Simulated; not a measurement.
The cell whose phonons are given is a generated cell of Pt: the first start was made by placing the elements on the sites of a structure type, and the end was not matched to a known phase here, so it may be hypothetical. Known forms of Pt include space group No. 225.

Phonons of a relaxed structure of Pt by density-functional perturbation theory (low response-accuracy setting, no LO–TO term) at Γ and zone-boundary points with q components 0 or ½ of the primitive reciprocal vectors. These are r2SCAN (plane waves to 500 eV, PAW, scalar-relativistic) values and carry that method's errors. Γ-centred k-mesh 20×20×18, Fermi–Dirac smearing 0.05 eV. The values are rounded to 5 cm⁻¹; in metals and narrow-gap cells they move by 10 % and more with mesh and smearing.

```
Pt
1.0
    2.66964     0.00000     0.00000
   -1.33482     2.31197     0.00000
    0.00000     0.00000     2.67000
Pt
1
Direct
  0.00000   0.00000   0.00000
```

Space group P6/mmm (No. 191), AFLOW prototype A_hP1_191_a (A_f, as in Sn).

| q | wavenumbers (cm⁻¹; i marks imaginary) |
|---|---|
| Γ | 0 (×3) |
| M (½, 0, 0) | 60, 115, 200 |
| A (0, 0, ½) | 25i (×2), 175 |
| L (½, 0, ½) | 105, 155, 180 |

Question: What do these wavenumbers say about the structure?

Answer: Weak imaginary modes at A (0, 0, ½) (25i cm⁻¹); so soft a mode in a metal may hinge on k-mesh and smearing, and does not by itself prove that the structure is unstable.

Question: The atoms are displaced along the most unstable mode at A (0, 0, ½) (one member of a degenerate set) (largest move 0.15 Å) and cell and atoms are relaxed. What results?

Answer: The pattern moves Pt by 1.00 (largest amplitude of each element, relative to the largest of all) and lowers the symmetry to Cmcm (No. 63) in a cell of 2 atoms. On relaxation it returns to the parent structure, P6/mmm (No. 191); volume 0.0 %.

All runs were made without spin polarisation, so magnetic states were not tried.
